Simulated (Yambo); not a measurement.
Here is the system:

```xyz
3
Lattice="2.9305 1.6919 4.7753 -2.9305 1.6919 4.7753 0.0000 -3.3838 4.7753" Properties=species:S:1:pos:R:3 pbc="T T T"
Se     0.0000     0.0000     0.0000
Cs     0.0000     0.0000    10.7398
Cs     0.0000     0.0000     3.5860
```

Workflow: PBE (stringent potentials; Quantum ESPRESSO, PseudoDojo norm-conserving, 104 Ry, scalar-relativistic), then G0W0 in Yambo (2×2×2 Γ-centred k mesh, bands 10 to 646 and a 15 Ry block in the screening, 646 bands in G with the Bruneval-Gonze terminator, plasmon pole fitted at 27.2 eV).

**Question.** Give the PBE and G0W0 gaps between the band edges found on this mesh, and say where the edges lie.

**Answer.** Edges: F → Γ. PBE: 1.91 eV; G0W0: 3.13 eV. Nearest settings tried, and what they do to the gap: 333 bands in G: +0 meV; 333 bands in W, 333 bands in G: -37 meV; 9 Ry block (423 vectors against 947): -51 meV. Not varied: mesh. So the settings aren't converged at that level. The k mesh is coarse. Spin-orbit splittings are left out.

Geometry relaxed with PBEsol.

The structure is a Materials Project entry; no match was found in the copy of COD used, and its stability was not checked.
